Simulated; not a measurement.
A cold calorimeter or bolometer resolves small energies when its absorber holds little heat, and in an insulator that falls as (T/Θ)³.

The reference row is Si. A cube of 5 mm edge at 2 K; all rows have a gap at this level.

Computed with a plane-wave PAW program. Debye temperature: LDA, elastic tensor, Hill average; volume per atom, density: LDA, relaxed cell.

Started from generated or typed cells, with no claim that the phase is known: 6H-BeO; 6H-SiC. Runs started from generated or typed cells of the structure named: Si. Spin–orbit coupling is left out unless named.

```tsv
crystal	Debye temperature (K)	V (Å³/atom)	density (g/cm³)
6H-BeO	1270	6.65	3.12
6H-SiC	1160	10.14	3.28
NaI (rock salt)	173	30.66	4.06
Si (diamond type), reference	631	19.71	2.37
AgI (zinc blende)	115	31.98	6.10
```

Model: C per volume = 1944 J/(K·mol)(T/Θ)³/(0.6022 V) = 3228 (T/Θ)³/V; thermodynamic noise = √(k_B T² C_total); relative noise = noise/noise_ref.

Question: Compute C, noise and relative noise for 6H-BeO, showing the steps.

Answer: 
- C = 3228 × (2/1270)³/6.65 = 1.896e-6 J/K per cm³
- noise: 2 × √(1.3806×10⁻²³ × 1.896e-6 × 0.125)/1.602×10⁻¹⁹ = 22580 eV
- relative noise: 22580/37450 = 0.60

Question: Rank all rows by relative noise, lowest first.

Answer: The same steps for every row:

```csv
crystal,C (J/K per cm³),noise (eV),noise (relative)
6H-BeO,1.896e-6,22580,0.60
6H-SiC,1.632e-6,about 21000,0.56
NaI (rock salt),1.627e-4,209200,5.6
"Si (diamond type), reference",5.215e-6,37450,1.00
AgI (zinc blende),5.309e-4,377900,10.1
```

In order of relative noise, lowest first: 6H-SiC (0.56 ± 0.052) ≈ 6H-BeO (0.60 ± 0.056), Si (1.00 ± 0.092), NaI (5.6 ± 0.51), AgI (10.1 ± 0.93). The ± follows from allowances picked for this note (Debye temperature 6 %, volume per atom 4 %), carried to first order and added in quadrature, each row's own inputs moving alone; ≈ joins neighbours closer than their two ± added in quadrature. On this figure 2 of 4 candidates do clearly better than the reference.

Θ comes from averaged elastic constants. Free carriers, two-level defects, nuclear spins and metal films add heat capacity that the Debye law lacks. Where several phases of a formula are at hand, those over 0.1 eV/atom above the lowest were not drawn (by r²SCAN where it compared them, else by the largest value; a layered or molecular lowest phase counts only with a dispersion term); other phases could lie lower still. Each row is the phase named, which need not be the stable one under ambient conditions. The rows are a sample and no shortlist: familiar crystals first, some related and some not, whatever their agreement with measurement; tables with many equal figures were not kept. Limits of the draw: gap over 1 eV but for Si, Ge and GaAs, no magnets; for moduli and speeds, an anisotropy index under 2.5, no layered crystals; no unfamiliar magnets, and cubic perovskites only if shown or known to be stable. As a rule kept out of such tables: 4f compounds, open-shell compounds run without a Hubbard term, cells found unstable in the tests at hand, cells close to a higher symmetry, and runs set to a pressure or over 12 % in volume from the crystal's fullest run.
